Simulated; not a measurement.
Input file for the program:

Input:
```yaml
crystal:
  lattice:
    - [1.6602185452, -5.0800266526, 0.0]
    - [1.6602185452, 5.0800266526, 0.0]
    - [0.0, 0.0, 4.1673629241]
  atoms:
    - { symbol: P, position: [0.3932772564, 0.6067227436, 0.5717366505] }
    - { symbol: P, position: [0.6067227436, 0.3932772564, 0.4282633495] }
    - { symbol: P, position: [0.8932772564, 0.1067227436, 0.9282633495] }
    - { symbol: P, position: [0.1067227436, 0.8932772564, 0.0717366505] }
kpoints:
  mp_grid: { grid: [13, 13, 10] }
basis: { xc_grid: 2 }
hamiltonian:
  xc: pbe
  dispersion: d3bj
  pseudopotentials: { paw: { folder: ./paw }, kind: paw }
scf:
  occupations: { method: gaussian, width: 0.05 }
relax:
  f_tol: 0.01
  max_steps: 60
  cell: { stress_tol: 0.015 }
output: { eigenvalues: true }
```

Output (shortened):

```
Pseudopotential: P, paw, valence charge 5
Functional definition: PBE
Crystal: 4 atoms, lattice volume = 70.295 Å³
Basis set: ecut = 420 eV, 1373 PW (Γ), exchange–correlation on 72×72×60 points (8 copies of the dense FFT grid, shifted against one another)
Bands: 14, of which v1, the nominal top of the filled ones, is band 10 counted from 1 (9 counted from 0)
Symmetry: 8 space group operations
Space group: Cmce (ITA 64), of the structure as read, at distance tolerance 4.1e-5 Å
k-points: 294 of 1690
SCF iter   1: F=—  HF=-3024.299481 eV  |F-HF|=—  |Δ(HF+E_count)|=         —  Δρ=3.97e-2  dr2=7.05e-1  ethr=3.10e-3  ⟨swp⟩=7.9  Hψ=32657  notcnv=0
preconditioner: auto → Kerker (q_TF=auto, 2.213 Å⁻¹)
SCF iter   2: F=—  HF=-3024.208626 eV  |F-HF|=—  |Δ(HF+E_count)|=   9.09e-2  Δρ=2.39e-2  dr2=2.72e-1  ethr=3.10e-3  ⟨swp⟩=1.0  Hψ=6470  notcnv=0
SCF iter   3: F=—  HF=-3024.155652 eV  |F-HF|=—  |Δ(HF+E_count)|=   5.30e-2  Δρ=1.92e-3  dr2=1.65e-3  ethr=1.36e-3  ⟨swp⟩=2.9  Hψ=6953  notcnv=0
SCF iter   4: F=—  HF=-3024.157206 eV  |F-HF|=—  |Δ(HF+E_count)|=   1.55e-3  Δρ=5.07e-4  dr2=1.81e-4  ethr=8.27e-6  ⟨swp⟩=2.1  Hψ=7234  notcnv=0
SCF iter   5: F=—  HF=-3024.157350 eV  |F-HF|=—  |Δ(HF+E_count)|=   1.45e-4  Δρ=7.13e-5  dr2=3.51e-6  ethr=9.03e-7  ⟨swp⟩=2.6  Hψ=6971  notcnv=0
SCF iter   6: F=—  HF=-3024.157334 eV  |F-HF|=—  |Δ(HF+E_count)|=   1.63e-5  Δρ=1.43e-5  dr2=1.65e-7  ethr=1.75e-8  ⟨swp⟩=2.6  Hψ=7411  notcnv=0
SCF iter   7: F=-3024.157334 eV  HF=-3024.157334 eV  |F-HF|=5.72e-10  |Δ(HF+E_count)|=   9.10e-8  Δρ=2.85e-6  dr2=9.41e-9  ethr=5.00e-10  ⟨swp⟩=7.9  Hψ=23682  notcnv=0
SCF 1 converged in 7 iterations: F = -3024.157334 eV  dr2 = 9.41e-9
relax step   1: F+E_penalty+E_count = -3024.15733424 eV  Δ(F+E_penalty+E_count) = +0.000e0 eV  max|allowed force component| = 1.454e-2 eV/Å  Δτ_max = 0.0000 Å  P = +0.079 GPa  Ω = 70.295 Å³  (7 SCF iters, dr2 threshold 1.00e-7 eV, accepted)
Crystal: 4 atoms, lattice volume = 70.786 Å³
Basis set: ecut = 420 eV, 1389 PW (Γ), exchange–correlation on 72×72×60 points (8 copies of the dense FFT grid, shifted against one another)
iter 1 solved again at ethr=1.13e-6 eV; its pass at ethr=3.10e-3 eV (dr2=2.25e-4 eV) is discarded
SCF iter   1: F=—  HF=-3024.157439 eV  |F-HF|=—  |Δ(HF+E_count)|=         —  Δρ=6.83e-4  dr2=2.60e-4  ethr=1.13e-6  ⟨swp⟩=3.0  Hψ=35210  notcnv=0
preconditioner: auto → Kerker (q_TF=auto, 2.210 Å⁻¹)
SCF iter   2: F=—  HF=-3024.157409 eV  |F-HF|=—  |Δ(HF+E_count)|=   3.05e-5  Δρ=4.00e-4  dr2=9.42e-5  ethr=1.13e-6  ⟨swp⟩=1.0  Hψ=4116  notcnv=0
SCF iter   3: F=—  HF=-3024.157380 eV  |F-HF|=—  |Δ(HF+E_count)|=   2.87e-5  Δρ=5.31e-5  dr2=1.62e-6  ethr=4.71e-7  ⟨swp⟩=2.4  Hψ=6440  notcnv=0
SCF iter   4: F=—  HF=-3024.157380 eV  |F-HF|=—  |Δ(HF+E_count)|=   1.97e-7  Δρ=1.67e-5  dr2=3.40e-7  ethr=7.67e-10  ⟨swp⟩=8.8  Hψ=25567  notcnv=0
SCF iter   5: F=-3024.157380 eV  HF=-3024.157380 eV  |F-HF|=2.58e-8  |Δ(HF+E_count)|=   6.59e-8  Δρ=5.11e-6  dr2=4.12e-8  ethr=7.67e-10  ⟨swp⟩=5.0  Hψ=15728  notcnv=0
SCF 2 converged in 5 iterations: F = -3024.157380 eV  dr2 = 4.12e-8
relax step   2: F+E_penalty+E_count = -3024.15738029 eV  Δ(F+E_penalty+E_count) = -4.605e-5 eV  max|allowed force component| = 1.693e-2 eV/Å  Δτ_max = 0.0071 Å  P = -0.068 GPa  Ω = 70.786 Å³  energy of the carried Pulay correction = -2.410e-5 eV  (5 SCF …
Crystal: 4 atoms, lattice volume = 70.539 Å³
iter 1 solved again at ethr=2.29e-7 eV; its pass at ethr=3.10e-3 eV (dr2=4.58e-5 eV) is discarded
SCF iter   1: F=—  HF=-3024.157600 eV  |F-HF|=—  |Δ(HF+E_count)|=         —  Δρ=3.19e-4  dr2=5.14e-5  ethr=2.29e-7  ⟨swp⟩=3.0  Hψ=34427  notcnv=0
preconditioner: auto → Kerker (q_TF=auto, 2.211 Å⁻¹)
SCF iter   2: F=—  HF=-3024.157576 eV  |F-HF|=—  |Δ(HF+E_count)|=   2.40e-5  Δρ=1.87e-4  dr2=1.82e-5  ethr=2.29e-7  ⟨swp⟩=1.0  Hψ=4116  notcnv=0
SCF iter   3: F=—  HF=-3024.157574 eV  |F-HF|=—  |Δ(HF+E_count)|=   1.75e-6  Δρ=2.15e-5  dr2=2.70e-7  ethr=9.08e-8  ⟨swp⟩=2.4  Hψ=6473  notcnv=0
SCF iter   4: F=-3024.157574 eV  HF=-3024.157574 eV  |F-HF|=2.32e-8  |Δ(HF+E_count)|=   2.57e-8  Δρ=6.37e-6  dr2=4.37e-8  ethr=2.81e-10  ⟨swp⟩=8.1  Hψ=24478  notcnv=0
SCF 3 converged in 4 iterations: F = -3024.157574 eV  dr2 = 4.37e-8
relax step   3: F+E_penalty+E_count = -3024.15757414 eV  Δ(F+E_penalty+E_count) = -1.938e-4 eV  max|allowed force component| = 5.563e-3 eV/Å  Δτ_max = 0.0035 Å  P =  0.000 GPa  Ω = 70.539 Å³  energy of the carried Pulay correction = -1.198e-5 eV  (4 SCF …
Crystal: 4 atoms, lattice volume = 70.506 Å³
Basis set: ecut = 420 eV, 1381 PW (Γ), exchange–correlation on 72×72×60 points (8 copies of the dense FFT grid, shifted against one another)
iter 1 solved again at ethr=1.19e-8 eV; its pass at ethr=3.10e-3 eV (dr2=2.39e-6 eV) is discarded
SCF iter   1: F=—  HF=-3024.157603 eV  |F-HF|=—  |Δ(HF+E_count)|=         —  Δρ=8.18e-5  dr2=2.96e-6  ethr=1.19e-8  ⟨swp⟩=3.0  Hψ=34418  notcnv=0
preconditioner: auto → Kerker (q_TF=auto, 2.212 Å⁻¹)
SCF iter   2: F=—  HF=-3024.157584 eV  |F-HF|=—  |Δ(HF+E_count)|=   1.87e-5  Δρ=4.81e-5  dr2=1.07e-6  ethr=1.19e-8  ⟨swp⟩=1.0  Hψ=4116  notcnv=0
SCF iter   3: F=—  HF=-3024.157584 eV  |F-HF|=—  |Δ(HF+E_count)|=   1.60e-7  Δρ=4.49e-6  dr2=1.11e-8  ethr=5.35e-9  ⟨swp⟩=2.8  Hψ=7173  notcnv=0
SCF iter   4: F=-3024.157584 eV  HF=-3024.157584 eV  |F-HF|=7.28e-11  |Δ(HF+E_count)|=   1.34e-9  Δρ=1.25e-6  dr2=1.17e-9  ethr=2.95e-11  ⟨swp⟩=6.7  Hψ=20471  notcnv=0
SCF 4 converged in 4 iterations: F = -3024.157584 eV  dr2 = 1.17e-9
relax step   4: F+E_penalty+E_count = -3024.15758418 eV  Δ(F+E_penalty+E_count) = -1.004e-5 eV  max|allowed force component| = 2.449e-3 eV/Å  Δτ_max = 0.0007 Å  P = -0.019 GPa  Ω = 70.506 Å³  energy of the carried Pulay correction = -1.036e-5 eV  (4 SCF …
Crystal: 4 atoms, lattice volume = 70.490 Å³
iter 1 solved again at ethr=1.90e-9 eV; its pass at ethr=3.10e-3 eV (dr2=3.80e-7 eV) is discarded
SCF iter   1: F=—  HF=-3024.157605 eV  |F-HF|=—  |Δ(HF+E_count)|=         —  Δρ=2.39e-5  dr2=5.13e-7  ethr=1.90e-9  ⟨swp⟩=3.0  Hψ=34133  notcnv=0
preconditioner: auto → Kerker (q_TF=auto, 2.212 Å⁻¹)
SCF iter   2: F=—  HF=-3024.157586 eV  |F-HF|=—  |Δ(HF+E_count)|=   1.86e-5  Δρ=1.44e-5  dr2=1.96e-7  ethr=1.90e-9  ⟨swp⟩=2.0  Hψ=6926  notcnv=0
SCF iter   3: F=—  HF=-3024.157586 eV  |F-HF|=—  |Δ(HF+E_count)|=   3.90e-8  Δρ=2.49e-6  dr2=3.56e-9  ethr=9.80e-10  ⟨swp⟩=2.0  Hψ=6107  notcnv=0
SCF iter   4: F=-3024.157586 eV  HF=-3024.157586 eV  |F-HF|=1.75e-10  |Δ(HF+E_count)|=  5.52e-10  Δρ=7.04e-7  dr2=6.68e-10  ethr=6.53e-12  ⟨swp⟩=6.8  Hψ=21512  notcnv=0
SCF 5 converged in 4 iterations: F = -3024.157586 eV  dr2 = 6.68e-10
relax step   5: F+E_penalty+E_count = -3024.15758619 eV  Δ(F+E_penalty+E_count) = -2.009e-6 eV  max|allowed force component| = 1.178e-3 eV/Å  Δτ_max = 0.0002 Å  P = -0.001 GPa  Ω = 70.490 Å³  energy of the carried Pulay correction = -9.575e-6 eV  (4 SCF …
Crystal: 4 atoms, lattice volume = 70.490 Å³
iter 1 solved again at ethr=7.48e-7 eV; its pass at ethr=3.10e-3 eV (dr2=1.50e-4 eV) is discarded
SCF iter   1: F=—  HF=-3024.157615 eV  |F-HF|=—  |Δ(HF+E_count)|=         —  Δρ=2.75e-6  dr2=2.31e-9  ethr=7.48e-7  ⟨swp⟩=3.7  Hψ=46304  notcnv=0
preconditioner: auto → Kerker (q_TF=auto, 2.212 Å⁻¹)
SCF iter   2: F=—  HF=-3024.157596 eV  |F-HF|=—  |Δ(HF+E_count)|=   1.87e-5  Δρ=1.46e-6  dr2=1.52e-9  ethr=1.16e-11  ⟨swp⟩=5.1  Hψ=13147  notcnv=0
SCF iter   3: F=—  HF=-3024.157596 eV  |F-HF|=—  |Δ(HF+E_count)|=  7.46e-11  Δρ=1.10e-6  dr2=9.24e-10  ethr=7.60e-12  ⟨swp⟩=1.0  Hψ=4116  notcnv=0
SCF iter   4: F=—  HF=-3024.157596 eV  |F-HF|=—  |Δ(HF+E_count)|=  1.92e-10  Δρ=4.77e-7  dr2=1.39e-10  ethr=4.62e-12  ⟨swp⟩=2.5  Hψ=6856  notcnv=0
SCF iter   5: F=—  HF=-3024.157596 eV  |F-HF|=—  |Δ(HF+E_count)|=  1.18e-11  Δρ=3.32e-7  dr2=6.05e-11  ethr=1.00e-12  ⟨swp⟩=1.1  Hψ=4177  notcnv=0
SCF iter   6: F=—  HF=-3024.157596 eV  |F-HF|=—  |Δ(HF+E_count)|=  7.73e-12  Δρ=1.81e-7  dr2=1.86e-11  ethr=1.00e-12  ⟨swp⟩=1.0  Hψ=4118  notcnv=0
SCF iter   7: F=-3024.157596 eV  HF=-3024.157596 eV  |F-HF|=1.36e-12  |Δ(HF+E_count)|=  2.27e-12  Δρ=4.98e-8  dr2=1.38e-12  ethr=1.00e-12  ⟨swp⟩=7.1  Hψ=26199  notcnv=0
SCF 6 converged in 7 iterations: F = -3024.157596 eV  dr2 = 1.38e-12
relax step   6: F+E_penalty+E_count = -3024.15759637 eV  Δ(F+E_penalty+E_count) = -1.018e-5 eV  max|allowed force component| = 1.178e-3 eV/Å  Δτ_max = 0.0000 Å  P = -0.001 GPa  Ω = 70.490 Å³  stress off target by 8.11e-3 GPa  SCF on the basis re-selected at …
basis re-selected at this cell: Δ(F+E_penalty+E_count) = -1.018e-5 eV, ΔP = +0.000 GPa vs the last step
the relaxation is at rest under the 8 symmetry operations that the run kept from its start: a minimum is not shown …
SCF converged after 7 iterations
Stability not checked: this state was not tested for a lower state beside it, because too few of the mixer's solves of this state at the end of the SCF gave a …
Free energy (F): -3024.157596 eV
Harris-Foulkes:  -3024.157596 eV  (|F-HF|=1.36e-12)
Internal energy: -3024.157317 eV  (E = F + TS)
E sigma→0 (E₀):  -3024.157457 eV
Entropy (-TS):   -0.000279 eV (-0.070 meV/atom)
Fermi energy:    8.547933 eV
--- Per-component energies (eV) ---
  E_band       = 35.018597
  E_kinetic    = 275.104473
  E_local      = -211.230236  (includes V_loc(G=0)·N_el)
  E_nonlocal   = 130.345886
  E_hartree    = 57.844200
  E_xc         = -291.534194
  E_vxc        = -244.108998  (∫ρ·V_xc dr)
  E_paw        = -2232.606702  (= ΣΔE_a)
  E_vpaw       = -30.780935  (= ΣTr[D̂ρ^β])
  E_aug_tail   = -0.000001  (compensation charges beyond the density's cutoff)
  E_ewald      = -750.487102
  E_disp       = -1.593641  (pairwise vdW)
  E_smearing   = -0.000279  (= −TS)
  E_closure    = 0.000000  (closes the sum)
  Σ components = -3024.157596   (vs F -3024.157596, Δ=0.00e0)
  [band-id]    e_kinetic+e_local+e_nonlocal+2·e_hartree+e_vxc+e_vpaw+e_augmentation_tail = 35.018588   (vs E_band 35.018597, Δ=-8.80e-6)
--- Forces (eV/Å), atoms counted from 1 ---
  atom   1  P      0.00000000    -0.00013490     0.00117755
  atom   2  P      0.00000000     0.00013490    -0.00117755
  atom   3  P      0.00000000    -0.00013490    -0.00117755
  atom   4  P      0.00000000     0.00013490     0.00117755
  max |Σ_I F_I| component: 0.00e0 eV/Å
--- Stress (GPa, compression-positive) ---
        0.008107       0.000000       0.000000
        0.000000      -0.005007       0.000000
        0.000000       0.000000      -0.005935
  P = ⅓ Tr σ = -0.0009 GPa (-0.009 kbar)
--- Band table (eV; the first three rows and the last of 294) ---
  k-point 0: bands = ["-7.4897", "-4.1389", "-0.6052", "1.2269", "3.4292", "4.2968", "4.4328", "5.6592", "5.8499", "7.1707", "9.5657", "9.7540", "10.4063", "11.9764"]
  k-point 1: bands = ["-7.4226", "-4.2026", "-0.7526", "1.2572", "3.6871", "3.7555", "4.4836", "5.8545", "6.3163", "6.7747", "9.5999", "10.2236", "10.3625", "11.7172"]
  k-point 2: bands = ["-7.2235", "-4.4234", "-0.9832", "1.2721", "2.8780", "4.4978", "4.6314", "5.8533", "6.0227", "7.3153", "9.8435", "10.1623", "11.0581", "11.1983"]
  k-point 293: bands = ["-5.7657", "-5.7657", "-1.3755", "-1.3755", "5.3503", "5.3503", "6.0508", "6.0508", "7.3075", "7.3075", "9.8649", "9.8649", "11.2820", "11.2820"]
--- Relaxed structure (5 steps of the walk, 5 accepted, 1 SCFs on fresh bases) ---
  F+E_penalty+E_count = -3024.15759637 eV   max|allowed force component| = 1.178e-3 eV/Å   (the final SCF, on the basis selected at the relaxed cell)
  cell:  # Å, volume = 70.4896 Å³
    - [1.661688220500659, -5.098790619850728, -5.336843295798331e-19]
    - [1.661688220500659, 5.098790619850728, 5.336843295798331e-19]
    - [6.497281655720348e-85, 4.378040589857675e-19, 4.159856816799188]
  atoms:
    - { symbol: P, position: [0.3935845128479031, 0.6064154871520969, 0.5716776619636847] }
    - { symbol: P, position: [0.6064154871520969, 0.3935845128479031, 0.42832233803631514] }
    - { symbol: P, position: [0.8935845128479033, 0.10641548715209692, 0.928322338036315] }
    - { symbol: P, position: [0.10641548715209692, 0.8935845128479033, 0.07167766196368482] }
```

Cost: around 90 core-seconds (rough) on shared cores.

Symmetry was held in the PBE+D3(BJ) relaxation.

Potentials: the earlier of the program's two PAW sets.

The program is a plane-wave DFT code.
